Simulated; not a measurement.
MgO (rock salt, space group No. 225) at seven volumes, r²SCAN (plane waves, PAW), scaled uniformly. One row is withheld.

| V (Å³/atom) | P (GPa) | gap on the k-mesh (eV) |
|---|---|---|
| 8.453 | 19.10 | 6.70 |
| 8.732 | 11.74 | 6.34 |
| 9.010 | 5.44 | 6.00 |
| 9.289 | 0.03 | 5.69 |
| 9.568 | ? | ? |
| 9.846 | -8.61 | 5.11 |
| 10.125 | -12.03 | 4.85 |

Task: Fit the shown pressures and predict the withheld one.

Result: P = (3/2)B₀(x^(7/2) − x^(5/2))[1 + (3/4)(B′ − 4)(x − 1)] with x = (V₀/V)^(2/3). Least squares on the six rows gives V₀ = 9.291 Å³/atom, B₀ = 167 GPa, B′ = 4.08. At V = 9.568, x = 0.9806 and P = -4.62 GPa. The run itself gave -4.62 GPa.

Task: Do the same for the gap.

Result: A parabola in y = ln(V/V₀) gives E_g = 5.68 + (-10.2)y + (6)y² eV; at y = 0.0294 that is 5.39 eV. The run gave 5.39 eV.

Space group Fm-3m (rock salt). The cell was relaxed with r²SCAN under the symmetry of its start.

Potentials: the later of the program's two PAW sets.
